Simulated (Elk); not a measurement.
# Compton profiles of LuCd (Pm-3m)

```yaml
crystal:
  lattice:
    - [3.64099, 0.00000, 0.00000]
    - [0.00000, 3.64099, 0.00000]
    - [0.00000, 0.00000, 3.64099]
  atoms:
    - { symbol: Lu, position: [0.50000, 0.50000, 0.50000] }
    - { symbol: Cd, position: [0.00000, 0.00000, 0.00000] }
```

The conventional cell has a = 3.641 Å, b = 3.641 Å, c = 3.641 Å, α = 90.00°, β = 90.00°, γ = 90.00°. Around Lu (atom 1) lie 8 Cd at 3.15 Å. Cd (atom 2) is surrounded by 8 Lu at 3.15 Å.

Unless marked otherwise, the numbers come from LDA, all-electron APW+lo in Elk 11.2.3 with local patches, scalar-relativistic. k mesh 8×8×8, Fermi-Dirac smearing of 0.054 eV, RKmax 7.5. Cell and positions are as listed in the database, not relaxed. The structure is one entry of a database and needn't be the stable phase.

The momentum density of the 43 electrons in bands (cores left out) is summed up to 8 bohr⁻¹ and integrated over planes: J(p) = ∬ ρ(p) d²p⊥, in electrons a cell per bohr⁻¹, impulse approximation, no correlation correction.

What are the directional profiles (Cartesian directions)?

| p (bohr⁻¹) | J[100] | J[110] | J[111] |
| --- | --- | --- | --- |
| 0.00 | 11.749 | 11.881 | 11.959 |
| 0.25 | 11.485 | 11.419 | 11.403 |
| 0.50 | 10.048 | 9.910 | 10.060 |
| 0.75 | 7.949 | 7.943 | 7.871 |
| 1.00 | 6.582 | 6.664 | 6.709 |
| 1.25 | 5.655 | 5.622 | 5.676 |
| 1.50 | 4.622 | 4.635 | 4.620 |
| 1.75 | 3.740 | 3.762 | 3.697 |
| 2.00 | 3.084 | 3.082 | 3.079 |
| 2.25 | 2.533 | 2.519 | 2.549 |
| 2.50 | 2.077 | 2.075 | 2.092 |
| 2.75 | 1.719 | 1.727 | 1.719 |
| 3.00 | 1.464 | 1.462 | 1.458 |
| 3.25 | 1.251 | 1.247 | 1.243 |
| 3.50 | 1.069 | 1.071 | 1.068 |
| 3.75 | 0.924 | 0.924 | 0.925 |
| 4.00 | 0.803 | 0.802 | 0.805 |

How many electrons have |p| along the first direction under 4 bohr⁻¹?

Twice the area under J[100] is 35.24 (the cutoff trims the planes, and the coarse grid in p adds an error of a per cent or so) of 43; the rest lies at higher momentum, in the tails that orthogonality to the cores and any tightly bound shells give, or beyond the cutoff.

Known limits: this read-out of Elk was held against a second program or published values on a few crystals only; momentum cutoff trims the tails of tight shells; anisotropy of a metal carries mesh noise.

Timing: the Elk run behind this (2 atoms in its input, one SCF iteration) took 80 s of wall time on one thread of Arm Neoverse V2. Command: `OMP_NUM_THREADS=1 elk`. The host was shared with other jobs.
